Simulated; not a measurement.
## RaH2, relaxed from a ThH2-type start to space group Fm-3m (read at 0.02 Å)

Method: PBE, scalar-relativistic; no spin polarisation; PAW, 600 eV, Γ-centred 8×8×8 mesh, 0.05 eV Gaussian smearing; PAW files: the program's generated set soft_2.

```xyz
6
Lattice="-2.3180 2.3180 3.2720 4.6360 -4.6360 6.5440 2.3180 2.3180 -3.2720" Properties=species:S:1:pos:R:3 pbc="T T T"
Ra    0.0000    0.0000    0.0000
H     0.0000    2.3180    1.6360
H     2.3180    0.0000    1.6360
Ra    2.3180   -2.3180    3.2720
H     2.3180    0.0000    4.9080
H     4.6360   -2.3180    4.9080
```

The cell came from substitution into a structure type; whether the compound takes it is for experiment to say.

The cell above (space group Fm-3m at a tolerance of 0.05 Å) comes from a relaxation within its symmetry on a finer mesh. All atoms were then moved at random (spread 0.15 Å) and the cell was relaxed without symmetry at fixed volume.

Task: What does it relax into?

Result: It returns: the energy ends within 0.1 meV/atom of the undisturbed cell and space group Fm-3m is found again (tolerance 0.05 Å). The test covers only distortions that fit this cell.

```csv
"step (a selection, trial steps included)",E − E(end) (meV/atom)
1,58.2
2,9.0
3,0.0
4,0.0
```

 Scalar-relativistic only: spin–orbit splittings of the heavy atoms' levels are missing.

Wall times with 6 atoms in the input, where recorded: PBE single point, 31 s; PBE fixed-volume relaxation, 6.3 min. They ran on 2 threads (processor not recorded). Each time covers all that its run computed. The program was a development build.
